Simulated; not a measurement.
A run. Input:

Input:
```yaml
crystal:
  lattice:
    - [-3.348106275, 3.348106275, 2.9012383741]
    - [3.348106275, -3.348106275, 2.9012383741]
    - [3.348106275, 3.348106275, -2.9012383741]
  atoms:
    - { symbol: Ti, position: [0.25, 0.25, 0.0] }
    - { symbol: Ti, position: [0.75, 0.75, 0.0] }
    - { symbol: Sb, position: [0.6517458761, 0.8482541239, 0.5] }
    - { symbol: Sb, position: [0.3482541239, 0.1517458761, 0.5] }
    - { symbol: Sb, position: [0.8482541239, 0.3482541239, 0.1965082477] }
    - { symbol: Sb, position: [0.1517458761, 0.6517458761, 0.8034917523] }
kpoints:
  mp_grid: { grid: [9, 9, 9] }
  band_path:
    path:
      - [[0.0, 0.0, 0.0], [0.0, 0.0, 0.5], [-0.5, 0.5, 0.5], [0.0, 0.0, 0.0], [0.4377190576, 0.4377190576, -0.4377190576]]  # Γ-X-M-Γ-Z
      - [[-0.4377190576, 0.5622809424, 0.4377190576], [-0.5, 0.5, 0.5]]  # Z_0-M
      - [[0.0, 0.0, 0.5], [0.25, 0.25, 0.25], [0.0, 0.5, 0.0], [0.0, 0.0, 0.0]]  # X-P-N-Γ
    npoints: 14
hamiltonian:
  xc: r2scan
  pseudopotentials: { kind: paw }
scf:
  n_extra_bands: 12
  convergence: { dr2_threshold: 0.0000000001 }
  occupations: { method: gaussian, width: 0.05 }
checkpoint: { write: metal.run }
output:
  forces: true
  stress: true
  eigenvalues: true
  cutoff_correction: 700 eV
  dos:
    e_range: [-15.0, 12.0]
    de: 0.05
    nscf_kmesh: { grid: [14, 14, 14] }
    projected: { site_lists: { cell: [Sb, Ti] } }
```

Output (shortened):

```
Pseudopotential: Ti, paw, valence charge 12
Pseudopotential: Sb, paw, valence charge 15
Functional definition: r2SCAN
Crystal: 6 atoms, lattice volume = 130.089 Å³
Basis set: ecut = 500 eV, 3267 PW (Γ), exchange–correlation on 180×180×180 points (64 copies of the dense FFT grid, shifted against one another)
Bands: 54, of which v1, the nominal top of the filled ones, is band 42 counted from 1 (41 counted from 0)
Symmetry: 16 space group operations
Space group: I4/mcm (ITA 140), of the structure as read, at distance tolerance 5.1e-5 Å
k-points: 75 of 729
SCF iter   1: F=—  HF=-31007.647900 eV  |F-HF|=—  |Δ(HF+E_count)|=         —  Δρ=1.29e-2  dr2=3.08e-1  dr2_τ=2.82e-2  ethr=1.77e-3  ⟨swp⟩=6.3  Hψ=17631  notcnv=0  defer=12
preconditioner: auto → Kerker (q_TF=auto, 2.536 Å⁻¹)
SCF iter   2: F=—  HF=-31007.766526 eV  |F-HF|=—  |Δ(HF+E_count)|=   1.19e-1  Δρ=4.99e-3  dr2=2.25e-2  dr2_τ=6.88e-3  ethr=3.67e-4  ⟨swp⟩=3.0  Hψ=8521  notcnv=0  defer=356
SCF iter   3: F=—  HF=-31007.770571 eV  |F-HF|=—  |Δ(HF+E_count)|=   4.05e-3  Δρ=2.82e-3  dr2=4.74e-3  dr2_τ=2.80e-4  ethr=2.68e-5  ⟨swp⟩=2.0  Hψ=4701  notcnv=0  defer=356
SCF iter   4: F=—  HF=-31007.775496 eV  |F-HF|=—  |Δ(HF+E_count)|=   4.92e-3  Δρ=3.36e-4  dr2=1.76e-4  dr2_τ=7.78e-6  ethr=5.64e-6  ⟨swp⟩=2.0  Hψ=7191  notcnv=0  defer=356
SCF iter   5: F=—  HF=-31007.775575 eV  |F-HF|=—  |Δ(HF+E_count)|=   7.96e-5  Δρ=1.32e-4  dr2=2.63e-5  dr2_τ=1.02e-6  ethr=2.10e-7  ⟨swp⟩=2.0  Hψ=4636  notcnv=0  defer=356
SCF iter   6: F=—  HF=-31007.775598 eV  |F-HF|=—  |Δ(HF+E_count)|=   2.25e-5  Δρ=3.22e-5  dr2=1.67e-6  dr2_τ=5.43e-8  ethr=3.14e-8  ⟨swp⟩=2.0  Hψ=4747  notcnv=0  defer=356
SCF iter   7: F=—  HF=-31007.775623 eV  |F-HF|=—  |Δ(HF+E_count)|=   2.50e-5  Δρ=1.49e-5  dr2=5.25e-7  dr2_τ=1.24e-8  ethr=1.99e-9  ⟨swp⟩=2.0  Hψ=4926  notcnv=0  defer=356
SCF iter   8: F=—  HF=-31007.775623 eV  |F-HF|=—  |Δ(HF+E_count)|=   1.23e-8  Δρ=2.93e-6  dr2=9.34e-9  dr2_τ=9.14e-10  ethr=6.24e-10  ⟨swp⟩=2.3  Hψ=4956  notcnv=0  defer=356
SCF iter  10: F=-31007.775623 eV  HF=-31007.775623 eV  |F-HF|=6.91e-11  |Δ(HF+E_count)|=  3.97e-10  Δρ=2.33e-7  dr2=5.78e-11  dr2_τ=3.29e-12  ethr=1.00e-12  ⟨swp⟩=9.6  Hψ=19657  notcnv=0
SCF 1 converged in 10 iterations: F = -31007.775623 eV  dr2 = 5.78e-11
NSCF: frozen V_eff on 115 k-points
NSCF: frozen V_eff on 244 k-points
SCF converged after 10 iterations
Free energy (F): -31007.775623 eV
Harris-Foulkes:  -31007.775623 eV  (|F-HF|=6.91e-11)
Internal energy: -31007.773687 eV  (E = F + TS)
E sigma→0 (E₀):  -31007.774655 eV
Entropy (-TS):   -0.001936 eV (-0.323 meV/atom)
Estimated correction to a cutoff of 700 eV: -0.007087 eV
Fermi energy:    13.522602 eV
--- Per-component energies (eV) ---
  E_band       = -848.195506
  E_kinetic    = 1376.992127
  E_local      = -7062.279159  (includes V_loc(G=0)·N_el)
  E_nonlocal   = 1472.991200
  E_hartree    = 3198.453963
  E_xc         = -698.309410
  E_vxc        = -680.835397  (∫ρ·V_xc dr)
  E_paw        = -20527.224487  (= ΣΔE_a)
  E_vpaw       = -2397.750418  (= ΣTr[D̂ρ^β])
  E_aug_tail   = 0.000183  (compensation charges beyond the density's cutoff)
  E_vtau       = 45.777943  (kinetic-family band-sum trace: ∫τ·v_τ [+ j·A + Jᵃ·Aᵃ] dr)
  E_ewald      = -8769.915338
  E_core_change = 1.517234  (= ΣΔE_core)
  E_smearing   = -0.001936  (= −TS)
  E_closure    = 0.000000  (closes the sum)
  Σ components = -31007.775623   (vs F -31007.775623, Δ=0.00e0)
  [band-id]    e_kinetic+e_local+e_nonlocal+2·e_hartree+e_vxc+e_vpaw+e_augmentation_tail+e_vtau = -848.195596   (vs E_band -848.195506, Δ=-8.97e-5)
--- Forces (eV/Å), atoms counted from 1 ---
  atom   1  Ti     0.00000000     0.00000000     0.00000000
  atom   2  Ti     0.00000000     0.00000000     0.00000000
  atom   3  Sb    -0.00043119     0.00043119     0.00000000
  atom   4  Sb     0.00043119    -0.00043119     0.00000000
  atom   5  Sb    -0.00043119    -0.00043119     0.00000000
  atom   6  Sb     0.00043119     0.00043119     0.00000000
  max |Σ_I F_I| component: 1.65e-17 eV/Å
--- Stress (GPa, compression-positive) ---
        0.002047       0.000000       0.000000
        0.000000       0.002047       0.000000
        0.000000       0.000000      -0.001934
  P = ⅓ Tr σ = 0.0007 GPa (0.007 kbar)
--- Band table (eV; the first three rows and the last of 75) ---
  k-point 0: bands = ["-45.9775", "-45.9328", "-21.3126", "-21.2461", "-21.2461", "-21.2009", "-21.2009", "-20.9229", "-16.4525", "-16.4459", "-16.3958", "-16.3477", "-16.3477", "-16.3474", "-16.3473", "-16.3473", "-16.3270", "-16.2967", "-16.2920", …
  k-point 1: bands = ["-45.9775", "-45.9328", "-21.3127", "-21.2465", "-21.2459", "-21.2011", "-21.2008", "-20.9230", "-16.4533", "-16.4466", "-16.3984", "-16.3559", "-16.3480", "-16.3465", "-16.3463", "-16.3371", "-16.3255", "-16.2986", "-16.2929", …
  k-point 2: bands = ["-45.9775", "-45.9328", "-21.3132", "-21.2475", "-21.2456", "-21.2017", "-21.2005", "-20.9233", "-16.4556", "-16.4476", "-16.4046", "-16.3607", "-16.3487", "-16.3448", "-16.3446", "-16.3277", "-16.3215", "-16.3025", "-16.2955", …
  k-point 74: bands = ["-45.9773", "-45.9328", "-21.3154", "-21.2482", "-21.2482", "-21.2020", "-21.2019", "-20.9246", "-16.4635", "-16.4563", "-16.4229", "-16.3943", "-16.3342", "-16.3342", "-16.3226", "-16.3223", "-16.3063", "-16.3056", "-16.3046", …
```

Cost: about 120 core-seconds (a rough figure) on shared cores.

The workflow started from a Materials Project entry (that database holds measured and hypothetical structures alike); the Crystallography Open Database files this formula in space group No. 140, but the cells were not matched. Whether it is the stable phase at ambient conditions was not checked. The cell was relaxed with r²SCAN under the symmetry of its start; its stability against distortions is not shown here. The run is not spin-polarised. Scalar-relativistic: spin–orbit coupling is off unless named, which matters more the heavier the elements.

Potentials: the later of the program's two PAW sets.

The program is a plane-wave DFT code.
